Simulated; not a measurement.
Nb₂O₅:
```yaml
crystal:
  lattice:
    - [6.39587, 2.44680, 0.00000]
    - [-6.39587, 2.44680, 0.00000]
    - [-1.40465, 0.00000, 5.40051]
  atoms:
    - { symbol: Nb, position: [0.10201, 0.38260, 0.24941] }
    - { symbol: Nb, position: [0.89799, 0.61740, 0.75059] }
    - { symbol: Nb, position: [0.38260, 0.10201, 0.25059] }
    - { symbol: Nb, position: [0.61740, 0.89799, 0.74941] }
    - { symbol: O, position: [0.13553, 0.72456, 0.12802] }
    - { symbol: O, position: [0.86447, 0.27544, 0.87198] }
    - { symbol: O, position: [0.72456, 0.13553, 0.37198] }
    - { symbol: O, position: [0.27544, 0.86447, 0.62802] }
    - { symbol: O, position: [0.89413, 0.89413, 0.75000] }
    - { symbol: O, position: [0.10587, 0.10587, 0.25000] }
    - { symbol: O, position: [0.55506, 0.33535, 0.97323] }
    - { symbol: O, position: [0.44494, 0.66465, 0.02677] }
    - { symbol: O, position: [0.33535, 0.55506, 0.52677] }
    - { symbol: O, position: [0.66465, 0.44494, 0.47323] }
```

Relaxed with r²SCAN. Special points in fractions of this cell's reciprocal vectors: Γ (0.000, 0.000, 0.000); C (0.289, 0.289, 0.000); C2 (-0.289, 0.711, 0.000); Y2 (-0.500, 0.500, 0.000); M2 (-0.500, 0.500, 0.500); D (-0.267, 0.733, 0.500); D2 (0.267, 0.267, 0.500); A (0.000, 0.000, 0.500); L2 (0.000, 0.500, 0.500); V2 (0.000, 0.500, 0.000).

Problem. List the band energies nearest the valence-band maximum at these points for DFT-r²SCAN with PAW potentials.

Solution. In eV from the valence-band maximum; about four levels below and three above (degenerate sets whole), none deeper than 8.9 eV; points with the same levels are listed once.

```json
[
 {"k": "Γ", "below": "-0.72 -0.59 -0.43 0.00", "above": "3.67 3.68 4.11"},
 {"k": "C", "below": "-0.59 -0.55 -0.53 -0.28", "above": "3.23 3.55 3.92"},
 {"k": "Y2", "below": "-0.51 -0.42 -0.24 -0.07", "above": "3.21 3.37 3.64"},
 {"k": "M2", "below": "-0.46 -0.46 -0.28 -0.28", "above": "3.19 3.19 4.32 4.32"},
 {"k": "D", "below": "-0.92 -0.92 -0.47 -0.47", "above": "3.57 3.57 4.18 4.18"},
 {"k": "A", "below": "-0.57 -0.57 -0.28 -0.28", "above": "3.82 3.82 4.12 4.12"},
 {"k": "L2", "below": "-0.93 -0.68 -0.51 -0.50", "above": "3.62 3.74 3.86"},
 {"k": "V2", "below": "-0.56 -0.47 -0.40 -0.31", "above": "3.21 3.73 3.74"}
]
```

Space group C2/c. The first step of the workflow began from a Materials Project structure, measured or hypothetical; the Crystallography Open Database files this formula in space group No. 15, but the cells were not matched. Whether it is the stable phase at ambient conditions was not checked. The cell was relaxed with r²SCAN under the symmetry of its start; whether a distortion lowers the energy is not shown. No spin polarisation was allowed. Scalar-relativistic: spin–orbit coupling is off unless named, which matters more the heavier the elements.

Potentials: the earlier of the program's two PAW sets. The files were generated under PBE; for other functionals the program regenerates the frozen cores, and for LDA and PBEsol the local potential too.
